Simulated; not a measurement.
Ti2N (anti-rutile)

```yaml
crystal:
  lattice:
    - [9.72235, 0.00000, 0.00000]
    - [4.86117, 4.86117, 0.00000]
    - [0.00000, 0.00000, 2.97960]
  atoms:
    - { symbol: Ti, position: [0.29698, 0.20302, 0.50000] }
    - { symbol: Ti, position: [0.79698, 0.20302, 0.50000] }
    - { symbol: Ti, position: [0.70302, 0.79698, 0.50000] }
    - { symbol: Ti, position: [0.20302, 0.79698, 0.50000] }
    - { symbol: Ti, position: [0.00000, 0.29698, 0.00000] }
    - { symbol: Ti, position: [0.50000, 0.29698, 0.00000] }
    - { symbol: Ti, position: [0.00000, 0.70302, 0.00000] }
    - { symbol: Ti, position: [0.50000, 0.70302, 0.00000] }
    - { symbol: N, position: [0.00000, 0.50000, 0.50000] }
    - { symbol: N, position: [0.50000, 0.50000, 0.50000] }
    - { symbol: N, position: [0.00000, 0.00000, 0.00000] }
    - { symbol: N, position: [0.50000, 0.00000, 0.00000] }
```

A phonon eigenvector at M = (0.5, 0.5, 0.0) is frozen into this cell: atom i moves by Q times the vector below, so Q is the largest atomic displacement, in Å. The cell is held. It is one choice among 2 degenerate patterns. (q is in reciprocal vectors of the primitive cell; the cell shown is doubled to hold the pattern.)

| atom | x | y | z |
|---|---|---|---|
| Ti1 | -0.967 | 0.253 | 0.000 |
| Ti2 | 0.967 | -0.253 | 0.000 |
| Ti3 | -0.967 | 0.253 | 0.000 |
| Ti4 | 0.967 | -0.253 | 0.000 |
| Ti5 | 0.157 | -0.947 | 0.000 |
| Ti6 | -0.157 | 0.947 | 0.000 |
| Ti7 | 0.157 | -0.947 | 0.000 |
| Ti8 | -0.157 | 0.947 | 0.000 |
| N9 | -0.876 | 0.262 | 0.000 |
| N10 | 0.876 | -0.262 | 0.000 |
| N11 | 0.106 | -0.842 | 0.000 |
| N12 | -0.106 | 0.842 | 0.000 |

Computed with LDA (plane waves to 420 eV, PAW, scalar-relativistic). k mesh 10×10×16 (Γ-centred), Fermi-Dirac smearing 0.05 eV. With partly filled bands, energies and forces of such displacements shift with the k mesh and the smearing. The PAW data are the program's earlier set. Ti2N is run without spin polarisation. Ti2N was relaxed with its symmetry unable to fall.

```csv
Q (Å),−dE/dQ from forces (eV/Å)
-0.100,7.872
-0.083,6.532
-0.067,5.206
-0.050,3.891
-0.033,2.587
-0.017,1.292
0.000,0.000
0.017,-1.292
0.033,-2.587
0.050,-3.891
0.067,-5.206
0.083,-6.532
0.100,-7.872
```

What harmonic wavenumber does the curvature at Q = 0 give?

226 cm⁻¹. E″ = 77.45 eV/Å², M = Σ mᵢ|uᵢ|² = 411.4 u, ν̃ = 521.5·√(|E″|/M).

(A displaced cell: forces are minus the slopes of the energy, force constants its curvatures, and phonons follow from these.)
